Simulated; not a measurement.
CdHgSe2 as one 4-atom ordering (P-4m2) on the zincblende lattice, relaxed with r2SCAN, was run under altered settings. All numbers are computed, without spin polarisation but where a row says otherwise.

```xyz
4
Lattice="4.3612 0.0000 0.0000 0.0000 4.3612 0.0000 0.0000 0.0000 6.1407" Properties=species:S:1:pos:R:3 pbc="T T T"
Cd    0.0000    0.0000    0.0000
Se    0.0000    2.1806    1.5165
Hg    2.1806    2.1806    3.0704
Se    2.1806    0.0000    4.6242
```

The base run's other keys:
```yaml
kpoints:
  mp_grid: { grid: [4, 4, 2] }
hamiltonian:
  xc: hse06
scf:
  occupations: { method: fermi_dirac, width: 0.02 }
  n_extra_bands: 5
```

It takes 22 iterations with 2301 plane waves at 420 eV and 12 k points, and leaves a mean stress of +0.09 GPa. The gap over this mesh is 0.623 eV. It ran on 4 threads of Arm Neoverse N1 (shared host).

Outcomes, with energy and stress as changes against the base:
```tsv
setting	outcome	ΔF (meV/atom)	Δ mean stress (GPa)	gap on the mesh (eV)	iterations	wall time
PBE hybrid, exx coeff 0.05, omega 0.2078 1/Å	converged, warned	–	+1.3	none	19	38 s
PBE hybrid, exx coeff 0.4, omega 0.3 1/Å	converged	–	-0.5	0.933	23	51 s
hamiltonian.pseudopotentials: nc (cutoff then 1170 eV)	cut off	–	–	–	20	2.6 min
```
A dash marks a value that wasn't obtained or can't be compared. «Cut off» means the job's short time limit, which needn't be the setting's fault. Stress is positive in compression. The base took 48 s. The base's mesh is coarse for a hybrid, so its own values aren't converged.

- PBE hybrid, exx coeff 0.05, omega 0.2078 1/Å. That is 5 % exact exchange, screened with ω = 0.2078 1/Å, against HSE06's 25 % screened at 0.208 1/Å. The mean stress moves by +1.3 GPa and the gap on the mesh by -0.623 eV (no gap is left). Totals of different functionals aren't comparable. Warned: filled band counts differ across k points.
- PBE hybrid, exx coeff 0.4, omega 0.3 1/Å. That is 40 % exact exchange, screened with ω = 0.3 1/Å, against HSE06's 25 % screened at 0.208 1/Å. The mean stress moves by -0.5 GPa and the gap on the mesh by +0.309 eV (to 0.933). Totals of different functionals aren't comparable.
- hamiltonian.pseudopotentials: nc. The run had no result when its short time limit came, after 20 iterations (the base needs 22). Error: SIGTERM received: cancelled by the caller after 5 completed SCF iterations

Spin-orbit coupling is left out; in compounds of Pb, Bi, Tl or Hg it can lower a gap by up to about 1 eV, split its edges or invert the bands.

The program warns that its thresholds are loose for a hybrid's stress.

The meshes of the hybrids are coarse, so their gaps aren't converged to the digits shown.
